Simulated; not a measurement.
Input file for the program:

Input:
```yaml
crystal:
  lattice:
    - [3.7472957745, 0.0, 0.0]
    - [-1.8736478873, 3.2452533362, 0.0]
    - [0.0, 0.0, 45.0]
  periodic: [true, true, false]
  atoms:
    - { symbol: P, position: [0.3333333333, 0.6666666667, 0.3954034278] }
    - { symbol: Si, position: [0.6666666667, 0.3333333333, 0.4163338753] }
    - { symbol: P, position: [0.6666666667, 0.3333333333, 0.4653356314] }
    - { symbol: Zr, position: [0.0, 0.0, 0.5] }
    - { symbol: P, position: [0.3333333333, 0.6666666667, 0.5346643686] }
    - { symbol: Si, position: [0.3333333333, 0.6666666667, 0.5836661247] }
    - { symbol: P, position: [0.6666666667, 0.3333333333, 0.6045965722] }
kpoints:
  mp_grid: { grid: [24, 24, 1] }
hamiltonian:
  xc: r2scan
  dispersion: d4
  pseudopotentials: { kind: paw }
scf:
  occupations: { method: gaussian, width: 0.05 }
relax:
  f_tol: 0.005
  max_steps: 150
output:
  eigenvalues: true
  stress: true
  write_potential: true
  volumetric_format: []
```

Output (shortened):

```
WARN output.stress: scf.convergence.dr2_threshold = 2.5e-8 eV (the default of a walk held to its f_tol) is looser than the 7e-10 eV advised for a printed …
Pseudopotential: P, paw, valence charge 5
Pseudopotential: Si, paw, valence charge 4
Pseudopotential: Zr, paw, valence charge 12
Functional definition: r2SCAN
Crystal: 7 atoms, lattice volume = 547.242 Å³
Basis set: ecut = 500 eV, 13809 PW (Γ), exchange–correlation on 120×120×1440 points (64 copies of the dense FFT grid, shifted against one another)
Bands: 27, of which v1, the nominal top of the filled ones, is band 20 counted from 1 (19 counted from 0)
Symmetry: 12 space group operations
Space group: P-3m1 (ITA 164), of the structure as read, at distance tolerance 8.2e-5 Å
k-points: 61 of 576
SCF 1 converged in 7 iterations: F = -8513.532087 eV  dr2 = 2.42e-7
relax step   1: F+E_penalty+E_count = -8513.53208705 eV  Δ(F+E_penalty+E_count) = +0.000e0 eV  max|allowed force component| = 7.265e-1 eV/Å  Δτ_max = 0.0000 Å  (7 SCF iters, dr2 threshold 6.25e-7 eV, accepted)
Crystal: 7 atoms, lattice volume = 547.242 Å³
SCF 2 converged in 6 iterations: F = -8513.492450 eV  dr2 = 1.16e-5
relax step   2: F+E_penalty+E_count = -8513.49245016 eV  Δ(F+E_penalty+E_count) = +3.964e-2 eV  max|allowed force component| = 1.007e0 eV/Å  Δτ_max = 0.1950 Å  (6 SCF iters, dr2 threshold 3.30e-5 eV, rejected (line search))
Crystal: 7 atoms, lattice volume = 547.242 Å³
SCF 3 converged in 8 iterations: F = -8513.596984 eV  dr2 = 1.09e-8
relax step   3: F+E_penalty+E_count = -8513.59698387 eV  Δ(F+E_penalty+E_count) = -6.490e-2 eV  max|allowed force component| = 4.229e-2 eV/Å  Δτ_max = 0.0931 Å  (8 SCF iters, accepted)
Crystal: 7 atoms, lattice volume = 547.242 Å³
SCF 4 converged in 5 iterations: F = -8513.597343 eV  dr2 = 5.97e-8
relax step   4: F+E_penalty+E_count = -8513.59734342 eV  Δ(F+E_penalty+E_count) = -3.596e-4 eV  max|allowed force component| = 4.495e-3 eV/Å  Δτ_max = 0.0094 Å  (5 SCF iters, dr2 threshold 1.12e-7 eV, accepted)
Crystal: 7 atoms, lattice volume = 547.242 Å³
SCF 5 converged in 3 iterations: F = -8513.597343 eV  dr2 = 1.99e-9
relax step   5: F+E_penalty+E_count = -8513.59734345 eV  Δ(F+E_penalty+E_count) = -3.604e-8 eV  max|allowed force component| = 4.597e-3 eV/Å  Δτ_max = 0.0000 Å  (3 SCF iters, accepted)
Crystal: 7 atoms, lattice volume = 547.242 Å³
SCF 6 converged in 2 iterations: F = -8513.597343 eV  dr2 = 4.76e-9
WARN: The output density's exchange-correlation potential varies sharply where the density is thin …
SCF converged after 2 iterations
Stability not checked: this state was not tested for a lower state beside it, because too few of the mixer's solves of this state at the end of the SCF gave a …
Free energy (F): -8513.597343 eV
Harris-Foulkes:  -8513.597343 eV  (|F-HF|=3.91e-9)
Internal energy: -8513.595845 eV  (E = F + TS)
E sigma→0 (E₀):  -8513.596594 eV
Entropy (-TS):   -0.001498 eV (-0.214 meV/atom)
Fermi energy:    -5.357412 eV
--- Per-component energies (eV) ---
  E_band       = -663.327646
  E_kinetic    = 689.821759
  E_local      = -94349.978981  (includes V_loc(G=0)·N_el)
  E_nonlocal   = 259.138381
  E_hartree    = 46697.448069
  E_xc         = -490.983884
  E_vxc        = -569.284511  (∫ρ·V_xc dr)
  E_paw        = -6312.218238  (= ΣΔE_a)
  E_vpaw       = -116.238703  (= ΣTr[D̂ρ^β])
  E_aug_tail   = 0.000020  (compensation charges beyond the density's cutoff)
  E_vtau       = 28.306147  (kinetic-family band-sum trace: ∫τ·v_τ [+ j·A + Jᵃ·Aᵃ] dr)
  E_ewald      = 44994.538845
  E_disp       = -0.680840  (pairwise vdW)
  E_core_change = -0.680976  (= ΣΔE_core)
  E_smearing   = -0.001498  (= −TS)
  E_closure    = 0.000000  (closes the sum)
  Σ components = -8513.597343   (vs F -8513.597343, Δ=0.00e0)
--- Forces (eV/Å), atoms counted from 1 ---
  atom   1  P      0.00000000     0.00000000    -0.00161015
  atom   2  Si     0.00000000     0.00000000     0.00460114
  atom   3  P      0.00000000     0.00000000    -0.00046309
  atom   4  Zr     0.00000000     0.00000000     0.00000000
  atom   5  P      0.00000000     0.00000000     0.00046309
  atom   6  Si     0.00000000     0.00000000    -0.00460114
  atom   7  P      0.00000000     0.00000000     0.00161015
  max |Σ_I F_I| component: 4.63e-17 eV/Å
--- 2D stress c σ (N/m, compression-positive) ---
       -7.965541       0.000000       0.000000
        0.000000      -7.965541       0.000000
        0.000000       0.000000       0.000000
  P = ½ c Tr σ = -7.9655 N/m
--- Band table (eV; the first three rows and the last of 61) ---
  k-point 0: bands = ["-56.1562", "-33.4821", "-33.4541", "-33.4541", "-19.0326", "-18.9758", "-16.9502", "-15.9759", "-11.9596", "-10.3492", "-7.9822", "-7.9822", "-7.8173", "-7.5019", "-7.5019", "-7.3190", "-7.3190", "-6.5434", "-4.9545", "-4.9545", …
  k-point 1: bands = ["-56.1560", "-33.4814", "-33.4578", "-33.4549", "-19.0119", "-18.9556", "-16.9310", "-15.9722", "-11.9463", "-10.3679", "-8.0477", "-7.9840", "-7.8188", "-7.6712", "-7.5423", "-7.4494", "-7.3440", "-6.5225", "-5.1790", "-5.0372", …
  k-point 2: bands = ["-56.1552", "-33.4792", "-33.4689", "-33.4574", "-18.9498", "-18.8950", "-16.8744", "-15.9616", "-11.9093", "-10.4266", "-8.3079", "-8.1437", "-7.9981", "-7.7625", "-7.6544", "-7.6525", "-7.4036", "-6.5013", "-5.6056", "-5.2226", …
  k-point 60: bands = ["-56.1390", "-33.6041", "-33.6041", "-33.4312", "-16.3071", "-16.3071", "-16.2059", "-16.2059", "-13.5002", "-13.5002", "-10.9535", "-10.9088", "-9.4072", "-9.4072", "-8.9502", "-8.9502", "-8.5494", "-7.1346", "-6.9418", "-6.9418", …
--- Relaxed structure (5 steps of the walk, 4 accepted, 0 SCFs on fresh bases) ---
  F+E_penalty+E_count = -8513.59734345 eV   max|allowed force component| = 4.597e-3 eV/Å
  cell:  # Å, volume = 547.2416 Å³
    - [3.747295774493601, 2.8867513709757615e-11, 0.0]
    - [-1.8736478872718005, 3.245253336191108, 0.0]
    - [0.0, 0.0, 45.0]
  atoms:
    - { symbol: P, position: [0.3333333333333333, 0.6666666666666666, 0.39768207962471597] }
    - { symbol: Si, position: [0.6666666666666666, 0.3333333333333333, 0.41768401869018174] }
    - { symbol: P, position: [0.6666666666666666, 0.3333333333333333, 0.46686781902479274] }
    - { symbol: Zr, position: [0.0, 0.0, 0.5000000000000001] }
    - { symbol: P, position: [0.3333333333333333, 0.6666666666666666, 0.5331321809752074] }
    - { symbol: Si, position: [0.3333333333333333, 0.6666666666666666, 0.5823159813098184] }
    - { symbol: P, position: [0.6666666666666666, 0.3333333333333333, 0.6023179203752842] }
```

Cost: around 6 core-minutes (rough) on shared cores.

This run is a variant of the relaxed cell: strain +4 % along x, +4 % along y, atoms relaxed.

The layer was typed in or built on a layer type; whether it exists free-standing was not checked. The strained cell keeps its size and symmetry.

Potentials: the later of the program's two PAW sets.

The program is a plane-wave DFT code.
